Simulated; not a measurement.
Ti2N:
```cif
data_N4Ti8
_chemical_formula_sum 'Ti8 N4'
_space_group_name_H-M_alt 'I41/amd :1'
_space_group_IT_number 141
_space_group_name_Hall 'I 4bw 2bw -1bw'
_cell_length_a 4.10594
_cell_length_b 4.10594
_cell_length_c 8.77432
_cell_angle_alpha 90.000
_cell_angle_beta 90.000
_cell_angle_gamma 90.000
loop_
_atom_site_label
_atom_site_type_symbol
_atom_site_symmetry_multiplicity
_atom_site_Wyckoff_symbol
_atom_site_fract_x
_atom_site_fract_y
_atom_site_fract_z
_atom_site_occupancy
Ti1 Ti 8 e 0.00000 0.00000 0.23129 1
N1 N 4 a 0.00000 0.00000 0.00000 1
```
(The calculation used a cell of 6 atoms; values per cell refer to that cell.)

Relaxed with PBEsol.

Q: Decompose the optical modes at the zone centre into irreducible representations, and say which are infrared and Raman allowed.

A: Point group 4/mmm: Γ_opt = A1g + A2u + 2B1g + B2u + 3Eg + 2Eu. Infrared: A2u, Eu. Raman: A1g, B1g, Eg.

Q: Assign frequencies (DFPT, plane-wave PAW PBEsol).

A: Eg 221, Eu 254, B1g 302, A1g 306, Eg 308, B2u 327, Eg 618, A2u 629, Eu 636, B1g 651 cm⁻¹.

Subscripts of B labels follow the axes of the standard setting.

Space group I4_1/amd (anti-anatase). The workflow started from a Materials Project entry (that database holds measured and hypothetical structures alike); the Crystallography Open Database files this formula in space group No. 141, but the cells were not matched. Its standing as an ambient phase is unchecked. The cell was relaxed with PBEsol under the symmetry of its start; of distortions, only those at the zone centre were tested. No spin polarisation was allowed. As this level gives no gap, phonon frequencies hold no LO–TO term and depend on the k-mesh and smearing (Fermi–Dirac, 0.1 eV here).

Potentials: the later of the program's two PAW sets.
